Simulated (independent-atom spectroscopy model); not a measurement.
InBiO₃: microprobe k-ratios

Material: InBiO₃, density 8.485 g/cm³ (from a DFT-relaxed cell). Simulated microprobe data: single-scattering Monte Carlo (8000 tracks, Dirac elastic cross sections, Joy-Luo stopping), k-ratios against notional pure-element standards, absorption on the way out, no fluorescence or Coster-Kronig feeding. H to Be give no line. Absorption of lines under 1 keV comes from tables that are poor there, so their k-ratios are uncertain by tens of per cent; lines near an edge of the matrix are ill-defined too.

Input settings:

```yaml
task: "epma"
elements: ["In", "Bi", "O"]
counts: [1, 1, 3]
density: 8.485   # g/cm^3
beam_energy: 20.0   # keV
take_off_angle: 40   # deg
```

Beam 20 keV at normal incidence, take-off angle 40°.

| line | mass share (%) | k-ratio | k / mass fraction | escaping fraction | mean depth (nm) |
| --- | --- | --- | --- | --- | --- |
| In Lα | 30.9 | 0.236 | 0.76 | 0.63 | 320 |
| Bi Mα | 56.2 | 0.519 | 0.92 | 0.71 | 330 |
| O Kα | 12.9 | 0.0289 | 0.22 | 0.09 | 370 |

Run: 0.82 s of CPU time on 1 thread of Intel(R) Xeon(R) Processor @ 2.60GHz (shared host), peak memory 0.87 GiB. The time includes the standards where they had not yet been cached.
